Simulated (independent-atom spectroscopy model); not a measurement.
Simulated: angle-resolved photoelectron peak ratio of a uniform film on a substrate, with effective attenuation lengths from TPP-2M inelastic mean free paths (nominal band gaps) corrected for elastic scattering by the single-scattering albedo, Dirac-Hartree-Slater cross sections, magic-angle geometry in the dipole approximation. Angles are from the surface normal. Film CdTe (5.29 g/cm³) on GaAs (5.32 g/cm³), photon energy 1486.7 eV, peaks Te 3d5/2 (film) and Ga 2p3/2 (substrate).

Attenuation lengths: 1.60 nm for the film peak in the film, 0.817 nm for the substrate peak in the film and 0.826 nm in the substrate.

**Question.** The model is R = R∞·[1 − exp(−d/(L_f cos θ))]/exp(−d/(L_s cos θ)), with L_f and L_s the lengths of the film and substrate peaks in the film, and R∞ = 0.9657 the ratio of the two bulk signals. How thick is the film?

| emission angle (°) | film/substrate ratio |
| --- | --- |
| 0 | 5.91 |
| 10 | 6.16 |
| 20 | 7.03 |
| 30 | 8.95 |
| 40 | 13.2 |
| 45 | 17.4 |
| 50 | 24.6 |
| 55 | 38.7 |

**Answer.** d = 1.8 nm. At normal emission 1 − exp(−d/L_f) = 0.676 and exp(−d/L_s) = 0.110, which gives R ≈ 5.91.
